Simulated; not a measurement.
An input:

Input:
```yaml
crystal:
  lattice:
    - [4.3898251789, 0.0, 0.0]
    - [0.0, 4.3898251789, 0.0]
    - [0.0, 0.0, 4.3898251789]
  atoms:
    - { symbol: Cs, position: [0.0, 0.0, 0.0] }
    - { symbol: Br, position: [0.5, 0.5, 0.5] }
kpoints:
  mp_grid: { grid: [6, 6, 6] }
  band_path:
    path:
      - [[0.0, 0.0, 0.0], [0.0, 0.5, 0.0], [0.5, 0.5, 0.0], [0.0, 0.0, 0.0], [0.5, 0.5, 0.5], [0.0, 0.5, 0.0]]  # Γ-X-M-Γ-R-X
      - [[0.5, 0.5, 0.5], [0.5, 0.5, 0.0]]  # R-M
      - [VBM, CBM]
    npoints: 18
basis: { xc_grid: 2 }
hamiltonian:
  xc: pbe
  pseudopotentials: { kind: paw }
scf:
  n_extra_bands: 8
  convergence: { dr2_threshold: 0.0000000001 }
  occupations: { method: fixed }
checkpoint: { write: static.run }
output:
  forces: true
  stress: true
  eigenvalues: true
  cutoff_correction: 700 eV
  dos:
    e_range: [-15.0, 12.0]
    de: 0.05
    nscf_kmesh: { grid: [10, 10, 10] }
    projected: { site_lists: { cell: [Br, Cs] } }
```

**Question.** How many symmetry operations and irreducible k-points will the run report?

**Answer.** 48 operations, 20 of 216 k-points.

**Question.** With a cutoff of 420 eV, how many plane waves at Γ?

**Answer.** 1647.

It took around 15 core-seconds (rough) on shared server cores.

Space group Pm-3m (CsCl type). Symmetry was held in the PBE relaxation. Spin–orbit coupling is left out wherever it is not named.

Potentials: the later of the program's two PAW sets.

The program is a plane-wave DFT code.
